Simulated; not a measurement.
# NaCl and its competing phases

All numbers below come from an electronic-structure code, DFT PBE, scalar-relativistic, plane waves, PAW. Settings: cutoff 420 eV, Γ-centred meshes spaced at most about 0.3 Å⁻¹ (2π included), Gaussian smearing. No spin polarisation.

Energies over the elements count from the elements' standard structures at the same level (Cl₂ as a molecule), with no fitted energy shifts.

These are static total energies at zero pressure. No dispersion correction is applied, so the spacing and binding between layers, chains or molecules are poorly described (P4/mmm), and this can change margins and order among such cells.

The competitors are the elements and 2 reference phases of this chemical system (from databases or known types: Na2Cl, NaCl), relaxed at the same level; other known phases may be missing.

The candidate was reached from: random cell.

```cif
data_structure
_symmetry_space_group_name_H-M 'P 1'
_symmetry_Int_Tables_number 1
_cell_length_a 3.8527
_cell_length_b 3.8527
_cell_length_c 6.2997
_cell_angle_alpha 90.000
_cell_angle_beta 90.000
_cell_angle_gamma 90.000
_cell_volume 93.51
loop_
_atom_site_label
_atom_site_type_symbol
_atom_site_fract_x
_atom_site_fract_y
_atom_site_fract_z
_atom_site_occupancy
Na1 Na 0.50000 0.50000 0.50000 1
Cl1 Cl 0.00000 0.00000 0.50000 1
```

**Question.** Where does it stand against these competitors?

**Answer.** Not the lowest form: another structure of the same formula lies lower. Its formation energy is -1.707 eV/atom. The lowest competing phase at this composition is this:

| phase | space group | source | share of atoms | ΔE_f (eV/atom) |
| --- | --- | --- | --- | --- |
| NaCl | Fm-3m (No. 225) | COD | 1.0000 | -1.848 |

The candidate lies 141 meV/atom above this phase. The candidate matches no cell in the subsets of the Crystallography Open Database and the Materials Project at hand. Checks: imaginary modes on a 4×4×2 q mesh (to 36i cm⁻¹). So it is a saddle point, neither stable nor metastable.
